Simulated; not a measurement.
A generated cell, not matched to a known phase here, of Mg2AlAs3: P3m1 (No. 156), hP6; a = b = 3.877 Å, c = 11.326 Å, α = β = 90.00°, γ = 120.00°; As 1a (0.000, 0.000, 0.745); As 1b (0.333, 0.667, 0.447); As 1c (0.667, 0.333, 0.098); Mg 1a (0.000, 0.000, 0.973); Al 1b (0.333, 0.667, 0.662); Mg 1c (0.667, 0.333, 0.325). Calculation: PBEsol (plane waves to 420 eV, PAW, scalar-relativistic). Element references, the lowest calculated here: As (R-3m), Mg (P6₃/mmc), Al (Fm-3m).

Question: What is the computed formation energy of this P3m1 form of Mg2AlAs3 from the elements (PBEsol)?

Answer: -0.18 eV/atom.

A lower structure of this composition may exist.

Static energies, no anion corrections, no zero-point energy. Values are rounded to 0.01 eV/atom. Not shown to be the ambient phase of their composition (a lower form may be missing, and a cell relaxed within its start's symmetry can be a saddle point): Mg2AlAs3 (P3m1). The compounds carry no spin polarisation.
